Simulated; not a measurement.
In DFT-LDA with PAW potentials, Al$_{3}$Ni$_{2}$ in the La2O3 or Ni2Al3 type structure (P-3m1) relaxes to a = 3.965 Å, c = 4.808 Å. Its formation energy from the elements is -0.66 eV/atom, with no fitted shifts.

Electronic character: metallic (no gap).

An equation-of-state fit gives a bulk modulus of 152 GPa. The highest mode at Γ lies at 392 cm⁻¹.

The first step of the workflow began from a Materials Project structure, measured or hypothetical; the Crystallography Open Database copy checked does not list it. Its standing as an ambient phase is unchecked. Symmetry was held in the LDA relaxation; of distortions, only those at the zone centre were tested. The run is not spin-polarised. As this level gives no gap, phonon frequencies hold no LO–TO term and depend on the k-mesh and smearing (Fermi–Dirac, 0.1 eV here). Axis ratios of metals converge slowly with the k-mesh, so a and c are less sure than the volume. The references are the lowest solids computed at this level, not always the standard phases.

Potentials: the later of the program's two PAW sets.
